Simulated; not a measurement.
HgS in space group P3_221 (No. 154; Hg on 3a, S on 3b) at seven volumes, plane-wave PAW PBE+D3(BJ), shape and atoms relaxed at each. One row is withheld.

```tsv
V (Å³/atom)	P (GPa)	gap on the k-mesh (eV)
21.619	3.22	0.95
22.331	1.81	1.04
23.044	0.77	1.15
23.757	0.00	1.27
24.470	?	?
25.182	-0.99	1.48
25.895	-1.31	1.58
```

Fit the shown pressures and predict the withheld one.

P = (3/2)B₀(x^(7/2) − x^(5/2))[1 + (3/4)(B′ − 4)(x − 1)] with x = (V₀/V)^(2/3). Least squares on the six rows gives V₀ = 23.745 Å³/atom, B₀ = 22.7 GPa, B′ = 9.17. At V = 24.470, x = 0.9801 and P = -0.59 GPa. The run itself gave -0.57 GPa.

Do the same for the gap.

A parabola in y = ln(V/V₀) gives E_g = 1.26 + (3.6)y + (2)y² eV; at y = 0.0301 that is 1.37 eV. The run gave 1.38 eV.

The PBE+D3(BJ) relaxation kept the symmetry of its start; of distortions, only those at the zone centre were tested. Scalar-relativistic: spin–orbit coupling is off unless named, which matters more the heavier the elements.

Potentials: the later of the program's two PAW sets.
